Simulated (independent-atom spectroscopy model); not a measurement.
**Angle-resolved photoemission from 1.2 nm W on SiO₂**

Model calculation of the angle-resolved photoelectron peak ratio of a uniform film on a substrate, with effective attenuation lengths from TPP-2M inelastic mean free paths (nominal band gaps) corrected for elastic scattering by the single-scattering albedo, Dirac-Hartree-Slater cross sections, magic-angle geometry in the dipole approximation. Angles are from the surface normal. Film W (18.27 g/cm³) on SiO₂ (2.2 g/cm³), photon energy 5414.7 eV, peaks W 3d5/2 (film) and Si 1s (substrate).

Attenuation lengths: 3.25 nm for the film peak in the film, 3.22 nm for the substrate peak in the film and 8.08 nm in the substrate.

The ratio is R = R∞·[1 − exp(−d/(L_f cos θ))]/exp(−d/(L_s cos θ)), with L_f and L_s the first two lengths and R∞ = 4.050 the ratio of the bulk signals, which holds the third.

```tsv
emission angle (°)	film/substrate ratio
0	1.82
10	1.85
20	1.96
30	2.16
40	2.52
45	2.79
50	3.16
55	3.68
```
